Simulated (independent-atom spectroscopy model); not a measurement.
Calculated: angle-resolved photoelectron peak ratio of a uniform film on a substrate, with effective attenuation lengths from TPP-2M inelastic mean free paths (nominal band gaps) corrected for elastic scattering by the single-scattering albedo, Dirac-Hartree-Slater cross sections, magic-angle geometry in the dipole approximation. Angles are from the surface normal. Film B₄C (2.38 g/cm³) on InP (4.81 g/cm³), photon energy 1486.7 eV, peaks B 1s (film) and In 3d5/2 (substrate).

Attenuation lengths: 2.94 nm for the film peak in the film, 2.45 nm for the substrate peak in the film and 1.98 nm in the substrate.

Question: The model is R = R∞·[1 − exp(−d/(L_f cos θ))]/exp(−d/(L_s cos θ)), with L_f and L_s the lengths of the film and substrate peaks in the film, and R∞ = 0.2860 the ratio of the two bulk signals. How thick is the film?

```
emission angle (°)  film/substrate ratio
                 0                 0.295
                10                 0.302
                20                 0.324
                30                 0.368
                40                 0.448
                45                 0.513
                50                 0.606
                55                 0.747
```

Answer: d = 1.9 nm. At normal emission 1 − exp(−d/L_f) = 0.476 and exp(−d/L_s) = 0.460, which gives R ≈ 0.295.
